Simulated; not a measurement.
## NaLi2MnS4: settings compared

The input file (plane waves):

```yaml
crystal:
  lattice:
    - [-3.15991618, 3.15991618, 3.75735352]
    - [3.15991618, -3.15991618, 3.75735352]
    - [3.15991618, 3.15991618, -3.75735352]
  atoms:
    - { symbol: Mn, position: [0.0, 0.0, 0.0], spin: 2.7 }
    - { symbol: Na, position: [0.5, 0.5, 0.0] }
    - { symbol: Li, position: [0.25, 0.75, 0.5] }
    - { symbol: Li, position: [0.75, 0.25, 0.5] }
    - { symbol: S, position: [0.03526, 0.03526, 0.4132] }
    - { symbol: S, position: [0.96474, 0.37794, 0.0] }
    - { symbol: S, position: [0.62206, 0.62206, 0.5868] }
    - { symbol: S, position: [0.37794, 0.96474, 0.0] }
kpoints:
  mp_grid: { grid: [4, 4, 4], shift: [0, 0, 0] }
magnetization:
  spin_polarized: true
scf:
  occupations: { method: fermi_dirac }
hamiltonian:
  pseudopotentials: { kind: paw }
  xc: r2scan
basis:
  ecutwfc: 500
output:
  forces: true
  stress: true
  eigenvalues: true
```

Run with:

```bash
dft run input.yaml --threads 1 --pin off --max-ram 2560MiB --backend cpu --events-out ev --progress --plain --runs-dir out
```

Origin of the cell: a known structure type with other elements, at an estimated volume, so it need not be a known compound.

The smearing width isn't typed, so it takes its default of 0.1 eV.

Output of this run (shortened):

```
Pseudopotentials: kind: paw
Pseudopotential: Mn, paw, valence charge 15, recommended cutoff 500 eV (meta_gga), Mn.paw
Pseudopotential: Na, paw, valence charge 9, recommended cutoff 500 eV (meta_gga), Na.paw
Pseudopotential: Li, paw, valence charge 3, recommended cutoff 500 eV (meta_gga), Li.paw
Pseudopotential: S, paw, valence charge 6, recommended cutoff 500 eV (meta_gga), S.paw
Functional definition: r2SCAN
  exchange = r2scan_x(k0 = k0, k1 = k1, a1 = a1)
  correlation = r2scan_c
Crystal: 8 atoms, lattice volume = 150.070 Å³
Basis set: ecut = 500 eV, 3833 PW (Γ), exchange–correlation on 180×180×180 points (64 copies of the dense FFT grid, shifted against one another)
Bands: 37, of which v1, the nominal top of the filled ones, is band 27 counted from 1 (26 counted from 0)
[… 16 lines left out …]
Initial density: superposition of atomic densities (chi_scale 0.1, normalization cell, long waves kept (reshape's long-wave potential 0.01 eV rms))
Starting moments: Σ|m| = 2.7 μB on 1 of 8 sites
Functional: x = r2scan, c = r2scan; τ floored in thin density (d = 2e-4 eV/Å³)
SCF iter   1: F=—  HF=-9432.942482 eV  Δρ=3.06e-2  dr2=2.29e0  dr2_τ=1.48e-2  dr2_m=2.98e-1  M=2.016 μB ∫|m|=3.468 μB  defer=20
SCF iter   2: F=—  HF=-9433.134240 eV  Δρ=1.60e-2  dr2=1.18e0  dr2_τ=1.07e-2  dr2_m=7.03e-3  M=2.003 μB ∫|m|=3.601 μB  defer=40  κ⁻¹=1.0e0(r=1)
SCF iter   3: F=—  HF=-9433.047725 eV  Δρ=9.20e-3  dr2=3.12e-1  dr2_τ=2.55e-3  dr2_m=3.40e-2  M=2.002 μB ∫|m|=3.749 μB  defer=40  κ⁻¹=9.1e-2(r=2)
SCF iter   4: F=—  HF=-9433.243190 eV  Δρ=3.05e-3  dr2=4.80e-2  dr2_τ=3.38e-4  dr2_m=1.13e-3  M=2.006 μB ∫|m|=3.778 μB  defer=40  κ⁻¹=3.3e-2(r=3)
SCF iter   5: F=—  HF=-9433.246729 eV  Δρ=2.44e-3  dr2=1.68e-2  dr2_τ=2.66e-4  dr2_m=1.33e-3  M=2.006 μB ∫|m|=3.833 μB  defer=40
[… 6 lines left out …]
SCF iter  12: F=—  HF=-9433.258110 eV  Δρ=1.47e-5  dr2=6.26e-7  dr2_τ=1.16e-8  dr2_m=1.01e-8  M=2.006 μB ∫|m|=3.897 μB  defer=40  κ⁻¹=2.5e-5(r=7)
SCF iter  13: F=—  HF=-9433.258111 eV  Δρ=9.61e-6  dr2=2.60e-7  dr2_τ=3.06e-9  dr2_m=1.47e-8  M=2.006 μB ∫|m|=3.897 μB  defer=40  κ⁻¹=7.7e-6(r=8)
SCF iter  14: F=—  HF=-9433.258111 eV  Δρ=5.89e-6  dr2=1.51e-7  dr2_τ=7.20e-10  dr2_m=6.89e-9  M=2.006 μB ∫|m|=3.896 μB  defer=40  κ⁻¹=1.7e-6(r=8)
SCF iter  15: F=—  HF=-9433.258112 eV  Δρ=1.70e-6  dr2=2.03e-8  dr2_τ=1.28e-10  dr2_m=1.00e-9  M=2.006 μB ∫|m|=3.896 μB  defer=40  κ⁻¹=5.0e-7(r=8)
SCF iter  16: F=-9433.258112 eV  HF=-9433.258112 eV  Δρ=1.39e-6  dr2=3.33e-9  dr2_τ=7.14e-11  dr2_m=6.10e-10  M=2.006 μB ∫|m|=3.896 μB
SCF 1 converged in 16 iterations: F = -9433.258112 eV  dr2 = 3.33e-9
this state was not tested for a lower state beside it, because the mixer in use, unlike msr1, does not test its closes by its own steps (another_mixer; see scf.mixing.algorithm and scf.lower_state_search)
SCF converged after 16 iterations
Magnetization: 2.0056 μB (28.0028 up, 25.9972 down)
Absolute magnetization: 3.8944 μB (∫|ρ↑−ρ↓|, with the PAW one-centre terms)
Spin contamination: 0.5820 ħ² per cell (⟨S²⟩ above its minimum at these occupations)
Per-site moments (μB) at R_I (Å): [(2.695917, 0.928576), (0.002729, 1.205054), (0.005380, 0.966730), (0.005380, 0.966730), (-0.158395, 0.928576), (-0.158395, 0.928576), (-0.158395, 0.928576), (-0.158395, 0.928576)]
Free energy (F): -9433.258112 eV
Harris-Foulkes:  -9433.258112 eV  (|F-HF|=1.10e-9)
Internal energy: -9433.219863 eV  (E = F + TS)
E sigma→0 (E₀):  -9433.238987 eV
Entropy (-TS):   -0.038248 eV (-4.781 meV/atom)
Fermi energy:    4.360367 eV
--- Per-component energies (eV) ---
  E_band       = -827.971302
  E_kinetic    = 892.650462
  E_local      = -5082.549025  (includes V_loc(G=0)·N_el)
  E_nonlocal   = 406.178190
  E_hartree    = 1980.654034
  E_xc         = -533.547345
  E_vxc        = -623.474612  (∫ρ·V_xc dr)
  E_paw        = -4058.789132  (= ΣΔE_a)
  E_vpaw       = -417.828144  (= ΣTr[D̂ρ^β])
  E_aug_tail   = -0.000200  (compensation charges beyond the density's cutoff)
  E_vtau       = 35.741796  (kinetic-family band-sum trace: ∫τ·v_τ [+ j·A + Jᵃ·Aᵃ] dr)
  E_ewald      = -3037.068470
  E_core_change = -0.748377  (= ΣΔE_core)
[… 7 lines left out …]
  atom   4  Li     0.000000     0.000000    -0.000000
  atom   5  S     -0.908050    -0.908050     1.094166
  atom   6  S     -0.908050     0.908050    -1.094166
  atom   7  S      0.908050     0.908050     1.094166
  atom   8  S      0.908050    -0.908050    -1.094166
  max |Σ_I F_I| component: 1.11e-16 eV/Å
--- Stress (GPa, compression-positive) ---
       -0.083478      -0.000000       0.000000
        0.000000      -0.083478      -0.000000
        0.000000      -0.000000      -1.742963
  P = ⅓ Tr σ = -0.6366 GPa (-6.366 kbar)
```

The same input was run again with these changes:

1. `basis.ecutwfc` 500 → "250 eV"; `scf.occupations.width` default → 0.001
2. `scf.n_extra_bands` default → 8; `scf.initial_density.chi_scale` default → 0.3
3. `hamiltonian.hubbard` default → { sites: [{ species: Mn, l: d, u_eff: 1.0 }], double_counting: fll }
4. `basis.ecutrho_ratio` default → 0; `scf.max_iter` default → 50

```json
{"run": "base", "end": "converged", "SCF iterations": "16", "P (GPa)": "-0.64", "max force component (eV/Å)": "1.094", "moment (μB)": "2.01", "ΔE(σ→0) (meV/atom)": "0"}
{"run": "1", "end": "converged", "SCF iterations": "14", "P (GPa)": "-0.34", "max force component (eV/Å)": "1.045", "moment (μB)": "2.00", "ΔE(σ→0) (meV/atom)": "270.93"}
{"run": "2", "end": "converged", "SCF iterations": "22", "P (GPa)": "-0.64", "max force component (eV/Å)": "1.094", "moment (μB)": "2.01", "ΔE(σ→0) (meV/atom)": "0.00"}
{"run": "3", "end": "converged", "SCF iterations": "18", "P (GPa)": "0.55", "max force component (eV/Å)": "0.835", "moment (μB)": "2.01", "ΔE(σ→0) (meV/atom)": "–"}
{"run": "4", "end": "input refused", "SCF iterations": "0", "P (GPa)": "–", "max force component (eV/Å)": "–", "moment (μB)": "–", "ΔE(σ→0) (meV/atom)": "–"}
```

Energies are compared only where functional, datasets, charge and starting cell are the same.

Not properties of the system: run 1 (too coarse or loose: `basis.ecutwfc` = "250 eV").

Caveats of the base run: one start, so the magnetic state may not be the lowest; the k mesh is coarse if the cell is a metal.

Run 1: the cutoff lies below the datasets' advice.

The base run ran for 50 s on 1 thread of Arm Neoverse V2 (shared host), peak memory 0.83 GiB, from the program's own first density.
